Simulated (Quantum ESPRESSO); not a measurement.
# Where does P sit best among Si sites?

These are calculations, not measurements. They come from pw.x of Quantum ESPRESSO 7.5, a plane-wave density functional program, with PseudoDojo standard norm-conserving files (v0.5 for PBE, v0.4.1 for LDA and PBEsol). The cells are made up: elements, strain and atom displacements were drawn at random, and nothing was relaxed. There is no spin polarisation, spin-orbit coupling or dispersion term.

The cell has 8 sites of a zincblende or diamond lattice. Sites 1 to 4 hold X X X X; sites 5 to 8 hold Si Ge Ge Ge. Cell vectors in Å: (5.535, -0.003, 0.066); (-0.003, 5.533, 0.032); (0.066, 0.032, 5.627). Settings: PBE, cutoff 1061 eV, 6 x 6 x 6 k mesh shifted by half a step, Fermi-Dirac smearing of 0.1 eV.

In each run one of the sites marked X holds P and the others hold Si; cell and positions stay the same. E is the free energy of the cell.

```
site of the guest,first shell,mean distance (Å),E above the lowest (eV),P (GPa),force on the guest (eV/Å)
1,Ge3Si,2.430,0.000,0.12,1.100
2,Ge3Si,2.404,0.000,0.06,0.504
3,Ge3Si,2.397,0.026,0.12,1.447
4,Ge3Si,2.411,0.014,0.09,0.733
```

A rerun of one of these cells at 1347 eV and k mesh 8 x 8 x 8 moved values by no more than 0.003 eV in the cell's energy, 0.05 GPa in stress and 0.008 eV/Å in force.

## Reading the table

Sites 1 and 2 are too close to be ranked against the rerun's bound. A straight line of energy against the mean distance has a slope of -0.6 ± 0.5 eV/Å, so these few sites cannot settle whether the distance sets the order. The positions are random and not relaxed, so the differences hold for this frozen cell and are not site preferences of a real crystal.